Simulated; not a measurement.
SiO₂:
Space group Fd-3m, origin choice 1 (No. 227); a = 7.461 Å, b = 7.461 Å, c = 7.461 Å, α = 90.00°, β = 90.00°, γ = 90.00°

```tsv
atom	site	symmetry	x	y	z
Si	8a	-43m	0.0000	0.0000	0.0000
O	16c	.-3m	0.1250	0.1250	0.1250
```
(The calculation used a cell of 6 atoms; values per cell refer to that cell.)

Relaxed with PBE.

### Question
Decompose the optical modes at the zone centre into irreducible representations, and say which are infrared and Raman allowed.

### Answer
Point group m-3m: Γ_opt = A2u + Eu + 2T1u + T2g + T2u. Infrared: T1u. Raman: T2g.

### Question
Assign frequencies (DFPT, PBE (plane waves, PAW); without the LO–TO term).

### Answer
T2u 86i, Eu 340, T1u 405, T2g 735, T1u 1088, A2u 1171 cm⁻¹.

This is a known high-temperature phase of the composition, computed here at zero pressure and temperature. The cell was relaxed with PBE under the symmetry of its start. At this level the phase is dynamically unstable (imaginary phonons).

Potentials: the later of the program's two PAW sets.
